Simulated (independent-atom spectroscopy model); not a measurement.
Model calculation of the angle-resolved photoelectron peak ratio of a uniform film on a substrate, with effective attenuation lengths from TPP-2M inelastic mean free paths (nominal band gaps) corrected for elastic scattering by the single-scattering albedo, Dirac-Hartree-Slater cross sections, magic-angle geometry in the dipole approximation. Angles are from the surface normal. Film SiO₂ (2.11 g/cm³) on SiC (3.21 g/cm³), photon energy 1486.7 eV, peaks O 1s (film) and C 1s (substrate).

Attenuation lengths: 2.63 nm for the film peak in the film, 3.20 nm for the substrate peak in the film and 2.32 nm in the substrate.

Task: The model is R = R∞·[1 − exp(−d/(L_f cos θ))]/exp(−d/(L_s cos θ)), with L_f and L_s the lengths of the film and substrate peaks in the film, and R∞ = 2.919 the ratio of the two bulk signals. How thick is the film?

```
emission angle (°)  film/substrate ratio
                 0                  1.11
                10                  1.13
                20                  1.19
                30                  1.30
                40                  1.50
                45                  1.65
                50                  1.84
                55                  2.12
```

Result: d = 0.89 nm. At normal emission 1 − exp(−d/L_f) = 0.287 and exp(−d/L_s) = 0.757, which gives R ≈ 1.11.
